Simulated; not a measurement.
A starting guess for C:

```
CELL_PARAMETERS angstrom
      2.52297     0.00000     0.00000
     -1.26149     2.18496     0.00000
      0.00000     0.00000    37.08000
ATOMIC_POSITIONS crystal
  C  0.00000 0.00000 0.77083
  C  0.33333 0.66667 0.78472
  C  0.33333 0.66667 0.82639
  C  0.66667 0.33333 0.84028
  C  0.66667 0.33333 0.88194
  C  0.00000 0.00000 0.89583
  C  0.00000 0.00000 0.93750
  C  0.33333 0.66667 0.95139
  C  0.33333 0.66667 0.99306
  C  0.66667 0.33333 0.00694
  C  0.66667 0.33333 0.04861
  C  0.00000 0.00000 0.06250
  C  0.00000 0.00000 0.10417
  C  0.33333 0.66667 0.11806
  C  0.33333 0.66667 0.15972
  C  0.66667 0.33333 0.17361
  C  0.66667 0.33333 0.21528
  C  0.00000 0.00000 0.22917
  C  0.00000 0.00000 0.27083
  C  0.66667 0.33333 0.28472
  C  0.66667 0.33333 0.32639
  C  0.33333 0.66667 0.34028
  C  0.33333 0.66667 0.38194
  C  0.00000 0.00000 0.39583
  C  0.00000 0.00000 0.43750
  C  0.66667 0.33333 0.45139
  C  0.66667 0.33333 0.49306
  C  0.33333 0.66667 0.50694
  C  0.33333 0.66667 0.54861
  C  0.00000 0.00000 0.56250
  C  0.00000 0.00000 0.60417
  C  0.66667 0.33333 0.61806
  C  0.66667 0.33333 0.65972
  C  0.33333 0.66667 0.67361
  C  0.33333 0.66667 0.71528
  C  0.00000 0.00000 0.72917
```

What pressure and largest force component does DFT-PBE with PAW potentials find here?

1.4 GPa and 0.33 eV/Å.

Cell and atoms are relaxed under the start's symmetry. What changes?

The volume grows by 0.3 % and the energy changes by -1 meV/atom; space group P6_3/mmc. Structure at the end of this first relaxation, on a coarse k-mesh:
```
CELL_PARAMETERS angstrom
      2.52380     0.00000     0.00000
     -1.26190     2.18568     0.00000
      0.00000     0.00000    37.17408
ATOMIC_POSITIONS crystal
  C  0.00000 0.00000 0.77111
  C  0.33333 0.66667 0.78507
  C  0.33333 0.66667 0.82664
  C  0.66667 0.33333 0.84052
  C  0.66667 0.33333 0.88212
  C  0.00000 0.00000 0.89599
  C  0.00000 0.00000 0.93759
  C  0.33333 0.66667 0.95146
  C  0.33333 0.66667 0.99306
  C  0.66667 0.33333 0.00694
  C  0.66667 0.33333 0.04854
  C  0.00000 0.00000 0.06241
  C  0.00000 0.00000 0.10401
  C  0.33333 0.66667 0.11788
  C  0.33333 0.66667 0.15948
  C  0.66667 0.33333 0.17336
  C  0.66667 0.33333 0.21493
  C  0.00000 0.00000 0.22889
  C  0.00000 0.00000 0.27111
  C  0.66667 0.33333 0.28507
  C  0.66667 0.33333 0.32664
  C  0.33333 0.66667 0.34052
  C  0.33333 0.66667 0.38212
  C  0.00000 0.00000 0.39599
  C  0.00000 0.00000 0.43759
  C  0.66667 0.33333 0.45146
  C  0.66667 0.33333 0.49306
  C  0.33333 0.66667 0.50694
  C  0.33333 0.66667 0.54854
  C  0.00000 0.00000 0.56241
  C  0.00000 0.00000 0.60401
  C  0.66667 0.33333 0.61788
  C  0.66667 0.33333 0.65948
  C  0.33333 0.66667 0.67336
  C  0.33333 0.66667 0.71493
  C  0.00000 0.00000 0.72889
```

The start of the workflow was typed in or built on a structure type. Its sites differ from those of the usual phase in this space group: another stacking or structure type. Symmetry was held in the PBE relaxation; whether a distortion lowers the energy is not shown.

Potentials: the later of the program's two PAW sets.
